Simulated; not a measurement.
**TiO2 with Sb replacing Ti: which input changes reach the field gradients?**

Cell: a supercell of TiO2 (rutile type, P4_2/mnm) built from an entry of the Crystallography Open Database (COD), with all atoms left at the host's positions.

```
Sb Ti O
1.0
     4.59220    4.59220    0.00000
    -4.59220    4.59220    0.00000
     0.00000    0.00000    8.87220
Sb Ti O
1 11 24
Direct
  0.00000 0.00000 0.00000
  0.00000 0.00000 0.33333
  0.00000 0.00000 0.66667
  0.50000 0.50000 0.00000
  0.50000 0.50000 0.33333
  0.50000 0.50000 0.66667
  0.50000 0.00000 0.16667
  0.50000 0.00000 0.50000
  0.50000 0.00000 0.83333
  0.00000 0.50000 0.16667
  0.00000 0.50000 0.50000
  0.00000 0.50000 0.83333
  0.30496 0.00000 0.00000
  0.30496 0.00000 0.33333
  0.30496 0.00000 0.66667
  0.80496 0.50000 0.00000
  0.80496 0.50000 0.33333
  0.80496 0.50000 0.66667
  0.50000 0.30496 0.16667
  0.50000 0.30496 0.50000
  0.50000 0.30496 0.83333
  0.00000 0.80496 0.16667
  0.00000 0.80496 0.50000
  0.00000 0.80496 0.83333
  0.69504 0.00000 0.00000
  0.69504 0.00000 0.33333
  0.69504 0.00000 0.66667
  0.19504 0.50000 0.00000
  0.19504 0.50000 0.33333
  0.19504 0.50000 0.66667
  0.50000 0.69504 0.16667
  0.50000 0.69504 0.50000
  0.50000 0.69504 0.83333
  0.00000 0.19504 0.16667
  0.00000 0.19504 0.50000
  0.00000 0.19504 0.83333
```

Atoms are numbered from 1 in the order listed; like atoms form one site, named after its first atom.

Reference run. Method: Kohn–Sham DFT, PBE, plane waves and PAW, scalar-relativistic, 420 eV cutoff, Γ-centred 3×3×2 k-points, Fermi–Dirac smearing 0.01 eV, cell charge +1.

It gives V_zz (10²¹ V/m²) Sb 5.38 (η 0.78), O13 7.94 (η 0.49), Ti10 -2.74 (η 0.69), among others. Each of these runs changes the input as listed (caps on SCF iterations aside):

A. total_charge: 1 → 4
B. scf.occupations.method: fermi_dirac → cold; scf.occupations.width: 0.01 → 0.025; scf.lower_state_search: not typed → standard; hamiltonian.dispersion: not typed → d4

**Question.** Which of these changes matter for the gradients?

**Answer.** 

```json
{"run": "A", "Sb V_zz (η)": "5.04 (0.94)", "O13 V_zz (η)": "6.78 (0.07)", "Ti10 V_zz (η)": "-2.62 (0.54)", "largest change of a gradient tensor, all atoms": "4.62", "note": "converged; cell charge +4 on a uniform background; no gap left; odd number of electrons without spin polarisation"}
{"run": "B", "Sb V_zz (η)": "5.38 (0.78)", "O13 V_zz (η)": "7.94 (0.49)", "Ti10 V_zz (η)": "-2.74 (0.69)", "largest change of a gradient tensor, all atoms": "0.00", "note": "converged"}
```

Run A moves them most, on O20 (V_zz from 2.29 to -2.70). Run A holds a charge that the system can't hold, so its numbers aren't properties of the crystal.

On the reference run: The defect repeats with the cell of 36 atoms, so it feels its images: sites between two images don't show the values beside a lone defect, and zeros or small values of η there can come from the images' arrangement. O and Ti carry a gradient in the pure host already, so the values there aren't the defect's effect alone. A uniform background compensates the cell's charge. Without spin–orbit coupling (the program notes it for Sb) the gradients can shift by some per cent, and by up to a factor of two, as the program warns. With these PAW files V_zz is typically within 2 to 3 % of all-electron values, but misses above 10 % occur on Sb. The cell keeps the host's lattice, where the PBE pressure is 10 GPa (in a charged cell this depends on the convention for the mean potential). The neighbours have not yet relaxed around the defect (largest force 2.2 eV/Å), so a real crystal will differ.

Cost: 3 timed runs behind this (inputs of 36 atoms) took 82 s to 2 min of wall time each, on one thread of Arm Neoverse V1. Launch command: `dft run input.yaml --threads 1 --pin off --max-ram 3072MiB --backend cpu --events-out ev --progress --plain --runs-dir out`. The machines were shared with other jobs. The program was a development build.
